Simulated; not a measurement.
Na₈TiAs₄ — field gradients at the nuclei

The cell is a computed structure from the Materials Project (it need not be an observed phase), taken as it stands.

```yaml
crystal:
  lattice:
    - [0.00000, 6.85918, 6.85918]
    - [6.85918, 0.00000, 6.85918]
    - [6.85918, 6.85918, 0.00000]
  atoms:
    - { symbol: Na, position: [0.62500, 0.62500, 0.12500] }
    - { symbol: Na, position: [0.62500, 0.12500, 0.62500] }
    - { symbol: Na, position: [0.12500, 0.62500, 0.62500] }
    - { symbol: Na, position: [0.62500, 0.62500, 0.62500] }
    - { symbol: Na, position: [0.02922, 0.47078, 0.47078] }
    - { symbol: Na, position: [0.77922, 0.22078, 0.22078] }
    - { symbol: Na, position: [0.47078, 0.02922, 0.47078] }
    - { symbol: Na, position: [0.47078, 0.47078, 0.02922] }
    - { symbol: Na, position: [0.02922, 0.02922, 0.47078] }
    - { symbol: Na, position: [0.02922, 0.47078, 0.02922] }
    - { symbol: Na, position: [0.47078, 0.02922, 0.02922] }
    - { symbol: Na, position: [0.77922, 0.22078, 0.77922] }
    - { symbol: Na, position: [0.22078, 0.77922, 0.22078] }
    - { symbol: Na, position: [0.22078, 0.22078, 0.77922] }
    - { symbol: Na, position: [0.77922, 0.77922, 0.22078] }
    - { symbol: Na, position: [0.22078, 0.77922, 0.77922] }
    - { symbol: Ti, position: [0.75000, 0.75000, 0.75000] }
    - { symbol: Ti, position: [0.50000, 0.50000, 0.50000] }
    - { symbol: As, position: [0.85515, 0.85515, 0.43456] }
    - { symbol: As, position: [0.85515, 0.43456, 0.85515] }
    - { symbol: As, position: [0.39485, 0.39485, 0.81544] }
    - { symbol: As, position: [0.39485, 0.81544, 0.39485] }
    - { symbol: As, position: [0.81544, 0.39485, 0.39485] }
    - { symbol: As, position: [0.85515, 0.85515, 0.85515] }
    - { symbol: As, position: [0.43456, 0.85515, 0.85515] }
    - { symbol: As, position: [0.39485, 0.39485, 0.39485] }
```

Atom numbers follow the list; atoms alike are taken as one site, whose name carries the number of the first.

All values are calculated (DFT, r2SCAN, plane waves and PAW, scalar-relativistic, 500 eV cutoff, Γ-centred 4×4×4 k-points, Fermi–Dirac smearing 0.02 eV), not measured.

C_Q = eQV_zz/h, which is 24.18 MHz for Q = 1 b and V_zz = 10²¹ V/m²; η = (V_xx − V_yy)/V_zz. Directions are in the Cartesian axes of the cell vectors above, for the atom listed; none is given where the gradient is under 0.02 or η is above 0.95.

(1) Which values are expected at the nuclei?

Results:

(1) 

```json
{"site": "Na1", "first atom": "1", "first shell": "2 Ti at 2.97 Å, 6 As at 3.18 Å; also 6 Na at 3.22 Å", "V_zz (10²¹ V/m²)": "-0.62", "η": "0.00", "direction of V_zz (x, y, z)": "0.58 0.58 -0.58"}
{"site": "Na5", "first atom": "5", "first shell": "4 As at 3.00–3.14 Å; also 6 Na at 3.22–3.48 Å", "V_zz (10²¹ V/m²)": "-0.87", "η": "0.57", "direction of V_zz (x, y, z)": "0.00 0.71 0.71"}
{"site": "Ti", "first atom": "17", "first shell": "4 As at 2.50 Å", "V_zz (10²¹ V/m²)": "0.00", "η": "–", "direction of V_zz (x, y, z)": "–"}
{"site": "As", "first atom": "19", "first shell": "1 Ti at 2.50 Å; also 9 Na at 3.00–3.18 Å", "V_zz (10²¹ V/m²)": "-3.54", "η": "0.00", "direction of V_zz (x, y, z)": "0.58 0.58 -0.58"}
```

An axis of threefold or higher order runs through Na1 and As, so V_zz lies along it and η is zero. Ti sits on a cubic site, where every gradient vanishes.

Cost: the run behind this (26 atoms in its input) took 88 s of wall time on one thread of Intel Xeon 6975P-C (Granite Rapids), with a peak memory of 2.2 GiB. Command: `dft run input.yaml --threads 1 --pin off --max-ram 2560MiB --backend cpu --events-out ev --progress --plain --runs-dir out`. The host was shared with other jobs. The program was a development build.
